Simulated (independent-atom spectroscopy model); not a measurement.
Calculated thin-foil intensities (RBEB ionisation, xraylib yields and rates) for an ideal detector. Only a fixed set of main lines is modelled (Kα, Kβ; from Sc Lℓ, Lη, Lα, Lβ1-4,6,15, Lγ1-3; from Gd Mα and Mβ, which are rough), and Siegbahn partners within 80 eV are merged at their weighted mean. Lines under 0.5 % are left out. Conditions: 60 keV beam, spectrum up to 20 keV.

Q: Every element of the compound shows at least one peak. Which elements are present, and in what ratio?

```tsv
energy (keV)	relative intensity
1.254	100.0
1.487	7.5
1.740	7.8
```

In this model the signal per atom, relative to the largest, is 0.917 for the peak at 1.254, 0.961 for the peak at 1.487, 1.00 for the peak at 1.740.

A: Mg₁₄AlSi. Assignments: 1.254 Mg Kα1,2, 1.487 Al Kα1,2, 1.740 Si Kα1,2. Intensity over signal per atom gives Mg 100.0/0.917 ≈ 110, Al 7.5/0.961 ≈ 7.8, Si 7.8/1.00 ≈ 7.8, in the ratio 14 : 1 : 1.
